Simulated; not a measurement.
# Cs: stiffness from a series of strains

```yaml
crystal:
  lattice:
    - [-3.02250, 3.02250, 3.02250]
    - [3.02250, -3.02250, 3.02250]
    - [3.02250, 3.02250, -3.02250]
  atoms:
    - { symbol: Cs, position: [0.00000, 0.00000, 0.00000] }
```

Structure: COD 9011010, as refined from experiment and not relaxed.

No spin–orbit coupling, which matters for the heavy atoms here.

Method: DFT, LDA, all-electron LAPW, scalar-relativistic.

Settings: a Γ-centred 9×9×9 k mesh, Fermi–Dirac smearing of 0.05 eV, basis error target 1 meV/atom, no spin polarisation.

The strain is applied along the Cartesian axes of the cell as listed (the other components stay zero). Fractional coordinates are held (clamped ions).

σ is the change of stress from the unstrained cell, whose pressure is -0.28 GPa (positive in compression); in σ tension is positive, so slopes are stress–strain coefficients at that pressure. In a metal the k mesh adds noise.

Only quantities that a quadratic follows smoothly over the whole series are listed; rougher ones are left out.

| εxx = εyy | σzz (GPa) | σxx (GPa) |
| --- | --- | --- |
| -0.0200 | -0.07 | -0.07 |
| 0.0000 | 0.00 | 0.00 |
| 0.0100 | 0.03 | 0.03 |
| 0.0200 | 0.06 | 0.05 |

Problem. Fit the series and read off the stiffness at zero strain.

Solution. Least-squares fits y = p0 + p1 x + p2 x² to the rows give σzz (GPa): p1 = 3.24, p2 = -11; σxx (GPa): p1 = 3.02, p2 = -27. So 2 C12 = 3 GPa and C11 + C12 = 3 GPa.

Problem. One run, at εxx = εyy = -0.0100, is withheld. Predict its row.

Solution. The fits give -0.03, -0.03; the run gave -0.03, -0.03.

Time and hardware: 5 timed runs behind this took 3 to 4.6 s of wall time each (median 4.5 s), on one thread of Arm Neoverse V1 or Arm Neoverse V2. Launch command: `dft run input.yaml --threads 1 --pin off --max-ram 3072MiB --backend cpu --events-out ev --progress --plain --runs-dir out`. The hosts were shared, and the program was a development build.
